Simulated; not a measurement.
**Ti: stiffness from a series of strains**

```yaml
crystal:
  lattice:
    - [-1.64100, 1.64100, 1.64100]
    - [1.64100, -1.64100, 1.64100]
    - [1.64100, 1.64100, -1.64100]
  atoms:
    - { symbol: Ti, position: [0.00000, 0.00000, 0.00000] }
```

Conventional cell: a = 3.282 Å, b = 3.282 Å, c = 3.282 Å, α = 90.00°, β = 90.00°, γ = 90.00°. Ti (atom 1) has 8 Ti at 2.84 Å as nearest neighbours.

The geometry is COD entry 9012924, unchecked; take it as a test cell.

Theory: DFT, PBEsol, all-electron LAPW, scalar-relativistic.

Numerical set-up: a Γ-centred 14×14×14 k mesh, Fermi–Dirac smearing of 0.05 eV, basis error target 0.25 meV/atom, no spin polarisation.

The strain is applied along the Cartesian axes of the cell as listed (γ is the engineering shear, twice εxy = εyz = εzx). Fractional coordinates are held (clamped ions).

σ is the change of stress from the unstrained cell, whose pressure is -6.66 GPa (positive in compression); in σ tension is positive, so slopes are stress–strain coefficients at that pressure. In a metal the k mesh adds noise.

Only quantities that a quadratic follows smoothly over the whole series are listed; rougher ones are left out.

```csv
γ,σxy (GPa)
-0.0300,-0.86
-0.0200,-0.63
-0.0100,-0.34
0.0000,0.00
0.0100,0.38
0.0300,1.26
```

Problem. Fit the series and read off the stiffness at zero strain.

Solution. Least-squares fits y = p0 + p1 x + p2 x² to the rows give σxy (GPa): p1 = 35.5, p2 = 220. So C44 (clamped ions) = 35 GPa.

Problem. One run, at γ = 0.0200, is withheld. Predict its row.

Solution. The fits give 0.80; the run gave 0.80.

Run times: 7 timed runs behind this took 9.5 to 13 s of wall time each (median 13 s), on one thread of Arm Neoverse V1 or Arm Neoverse V2. Launch command: `dft run input.yaml --threads 1 --pin off --max-ram 3072MiB --backend cpu --events-out ev --progress --plain --runs-dir out`. The hosts were shared with other jobs. The program was a development build.
